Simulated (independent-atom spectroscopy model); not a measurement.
Simulated for a thin foil from relativistic binary-encounter-Bethe cross sections with tabulated yields, Coster-Kronig feeding and branching; no absorption or detector response. Only a fixed set of main lines is modelled (Kα, Kβ; from Sc Lℓ, Lη, Lα, Lβ1-4,6,15, Lγ1-3; from Gd Mα and Mβ, which are rough), and Siegbahn partners within 80 eV are merged at their weighted mean. Lines under 0.5 % are left out. Conditions: 200 keV beam, spectrum up to 20 keV.

Task: Every element of the compound shows at least one peak. Which elements are present, and in what ratio?

```csv
energy (keV),relative intensity
0.525,100.0
1.582,0.91
1.806,22.7
1.872,9.7
1.902,1.8
1.943,1.3
1.996,0.52
2.166,47.1
2.257,16.9
2.329,3.8
2.367,1.1
2.422,71.4
2.525,36.4
2.664,0.58
9.419,2.3
10.731,4.4
10.839,38.4
12.480,0.57
12.691,1.9
12.976,8.3
13.024,14.6
13.211,2.0
14.142,13.3
15.248,3.0
15.709,0.58
15.832,2.1
16.521,7.6
16.615,14.5
18.617,3.7
18.952,0.54
```

In this model the signal per atom, relative to the largest, is 0.311 for the peak at 0.525, 0.635 for the peak at 1.806, 0.659 for the peak at 2.166, 1.00 for the peak at 2.422.

Result: SrNb₂Bi₂O₉. Assignments: 0.525 O Kα1,2, 1.582 Sr Lℓ, 1.806 Sr Lα1,2, 1.872 Sr Lβ1, 1.902 Nb Lℓ, 1.943 Sr Lβ3,4, 1.996 Nb Lη, 2.166 Nb Lα1,2, 2.257 Nb Lβ1, 2.329 Nb Lβ3,4, 2.367 Nb Lβ2,15, 2.422 Bi Mα1,2, 2.525 Bi Mβ, 2.664 Nb Lγ2,3, 9.419 Bi Lℓ, 10.731 Bi Lα2, 10.839 Bi Lα1, 12.480 Bi Lβ6, 12.691 Bi Lβ4, 12.976 Bi Lβ2,15, 13.024 Bi Lβ1, 13.211 Bi Lβ3, 14.142 Sr Kα1,2, 15.248 Bi Lγ1, 15.709 Bi Lγ3, 15.832 Sr Kβ1,3, 16.521 Nb Kα2, 16.615 Nb Kα1, 18.617 Nb Kβ1,3, 18.952 Nb Kβ2. Intensity over signal per atom gives O 100.0/0.311 ≈ 320, Sr 22.7/0.635 ≈ 36, Nb 47.1/0.659 ≈ 71, Bi 71.4/1.00 ≈ 71, in the ratio 9 : 1 : 2 : 2.
